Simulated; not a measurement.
The relaxed structure here is a generated cell of Mo: the first start was made by placing the elements on the sites of a structure type, and the end was not matched to a known phase here, so it may be hypothetical. Known forms of Mo include space group No. 229.

One stationary structure of Mo. The numbers are results of PBEsol (plane waves to 420 eV, PAW, scalar-relativistic), not measurements.

```
CELL_PARAMETERS angstrom
      1.31104    -2.50001     0.00000
      1.31104     2.50001     0.00000
      0.00000     0.00000     2.49105
ATOMIC_POSITIONS crystal
  Mo 0.00000 0.00000 0.00000
```

**Question.** Find the space group and the Wyckoff positions (tolerance 0.01 Å).

**Answer.** Space group Cmmm (No. 65); a = 2.622 Å, b = 5.000 Å, c = 2.491 Å, α = β = γ = 90.00°

| atom | site | symmetry | x | y | z |
|---|---|---|---|---|---|
| Mo | 2a | mmm | 0.0000 | 0.0000 | 0.0000 |

**Question.** Give the shortest distances between elements (the closest pairs, up to four, under 3.6 Å).

**Answer.** Mo–Mo 2.49 Å.

- Volume per atom: 16.33 Å³
- Band gap: no gap (metallic)
- Density of states at the Fermi level: about 0.80 states/eV/atom (0.05 eV Fermi–Dirac broadening, 20×20×19 k-mesh)

No spin polarisation in the result.

The run could not lose the symmetry of its start: the end is stationary, and may be a saddle point rather than a minimum.

It was reached from a disturbed copy of a Pm-3m (No. 221) cell (simple cubic type), against which it lies -0.31 eV/atom.
